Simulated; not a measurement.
A plane-wave run on YF$_{3}$

Input file of the program:

```yaml
crystal:
  lattice:
    - [6.512498, 0.0, 0.0]
    - [0.0, 7.018832, 0.0]
    - [0.0, 0.0, 4.489629]
  atoms:
    - { symbol: "Y", position: [0.3677, 0.25, 0.0608] }
    - { symbol: "Y", position: [0.1323, 0.75, 0.5608] }
    - { symbol: "Y", position: [0.8677, 0.25, 0.4392] }
    - { symbol: "Y", position: [0.6323, 0.75, 0.9392] }
    - { symbol: F, position: [0.5228, 0.25, 0.5875] }
    - { symbol: F, position: [0.9772, 0.75, 0.0875] }
    - { symbol: F, position: [0.0228, 0.25, 0.9125] }
    - { symbol: F, position: [0.4772, 0.75, 0.4125] }
    - { symbol: F, position: [0.1638, 0.0639, 0.3781] }
    - { symbol: F, position: [0.3362, 0.9361, 0.8781] }
    - { symbol: F, position: [0.6638, 0.4361, 0.1219] }
    - { symbol: F, position: [0.8362, 0.5639, 0.6219] }
    - { symbol: F, position: [0.8362, 0.9361, 0.6219] }
    - { symbol: F, position: [0.6638, 0.0639, 0.1219] }
    - { symbol: F, position: [0.3362, 0.5639, 0.8781] }
    - { symbol: F, position: [0.1638, 0.4361, 0.3781] }
  symmetry: { tolerance: 0.0003 }
kpoints:
  mp_grid: { grid: [4, 4, 6], shift: [0, 0, 0] }
magnetization:
  spin_polarized: false
scf:
  occupations: { method: fermi_dirac }
  lower_state_search: "off"
  max_iter: 200
hamiltonian:
  pseudopotentials: { kind: paw }
  xc: r2scan
basis:
  ecutwfc: 500
  fft_grid_basis: typed
output:
  forces: true
  stress: true
  eigenvalues: true
  bader: true
  populations: true
  elf: true
  write_potential: true
  volumetric_format: npy
  dos:
    e_range: [-12, 8]
    de: 0.05
    projected: { site_lists: { F: [F], "Y": ["Y"] } }
checkpoint:
  read: saved_state
```

The saved state is an earlier solution for the same cell, perhaps on another mesh. 

Excerpt of what it printed:

```
SCF iter   1: F=-25192.6686 eV  Δρ=8.30e-4  dr2=3.81e-4  dr2_τ=5.79e-4
SCF iter   2: F=-25192.6687 eV  Δρ=4.21e-4  dr2=8.46e-5  dr2_τ=1.26e-4
SCF iter   3: F=-25192.6691 eV  Δρ=1.08e-4  dr2=1.25e-5  dr2_τ=6.22e-6
SCF iter   4: F=-25192.6691 eV  Δρ=2.45e-5  dr2=8.11e-7  dr2_τ=2.24e-7
SCF iter   5: F=-25192.6691 eV  Δρ=4.60e-6  dr2=2.01e-8  dr2_τ=1.25e-8
Free energy (F): -25192.6691 eV
Harris-Foulkes:  -25192.6691 eV  (|F-HF|=3.54e-8)
Internal energy: -25192.6691 eV  (E = F + TS)
E sigma→0 (E₀):  -25192.6691 eV
Fermi energy:    8.3407 eV
--- Per-component energies (eV) ---
  E_band       = -867.8477
  E_kinetic    = 3706.9888
  E_local      = -8550.8349  (includes V_loc(G=0)·N_el)
  E_nonlocal   = 1067.0997
  E_hartree    = 3038.5295
  E_xc         = -1629.8229
  E_vxc        = -2290.6764  (∫ρ·V_xc dr)
  E_paw        = -13800.7161  (= ΣΔE_a)
  E_vpaw       = -1028.2066  (= ΣTr[D̂ρ^β])
  E_aug_tail   = 0.0122  (compensation charges beyond the density's cutoff)
  E_vtau       = 150.7063  (kinetic-family band-sum trace: ∫τ·v_τ [+ j·A + Jᵃ·Aᵃ] dr)
  E_ewald      = -9022.9330
  E_core_change = -0.9925  (= ΣΔE_core)
  E_smearing   =  0.0000  (= −TS)
--- Forces (eV/Å), atoms counted from 1 ---
  atom   1  Y      0.0078     0.0000    -0.0236
  atom   2  Y     -0.0078     0.0000    -0.0236
  atom   3  Y      0.0078     0.0000     0.0236
  atom   4  Y     -0.0078     0.0000     0.0236
  atom   5  F      0.0840     0.0000     0.0994
  atom   6  F     -0.0840     0.0000     0.0994
  atom   7  F      0.0840     0.0000    -0.0994
  atom   8  F     -0.0840     0.0000    -0.0994
  atom   9  F     -0.0752     0.0391    -0.0310
  atom  10  F      0.0752    -0.0391    -0.0310
  atom  11  F     -0.0752    -0.0391     0.0310
  atom  12  F      0.0752     0.0391     0.0310
  atom  13  F      0.0752    -0.0391     0.0310
  atom  14  F     -0.0752     0.0391     0.0310
  atom  15  F      0.0752     0.0391    -0.0310
  atom  16  F     -0.0752    -0.0391    -0.0310
--- Stress (GPa, compression-positive) ---
       -8.8199       0.0000       0.0000
        0.0000      -8.1255       0.0000
        0.0000       0.0000      -7.4274
  P = ⅓ Tr σ = -8.1243 GPa (-81.243 kbar)
--- Bader charges: 16 sites ---
  site symbol  charge [e]  shift [e]
     0      Y      2.4487     0.0002
     1      Y      2.4487     0.0002
     2      Y      2.4487     0.0002
     3      Y      2.4487     0.0002
     4      F     -0.8207     0.0000
     5      F     -0.8207     0.0000
     6      F     -0.8207     0.0000
     7      F     -0.8207     0.0000
     8      F     -0.8140     0.0001
     9      F     -0.8140     0.0001
    10      F     -0.8140     0.0001
    11      F     -0.8140     0.0001
    12      F     -0.8140     0.0001
    13      F     -0.8140     0.0001
    14      F     -0.8140     0.0001
    15      F     -0.8140     0.0001
```

Origin: a known structure type with other elements, at an estimated volume, so it need not be a known compound.

The run behind this (16 atoms in its input) took 2.9 min on one thread (processor not recorded). The program was a development build.
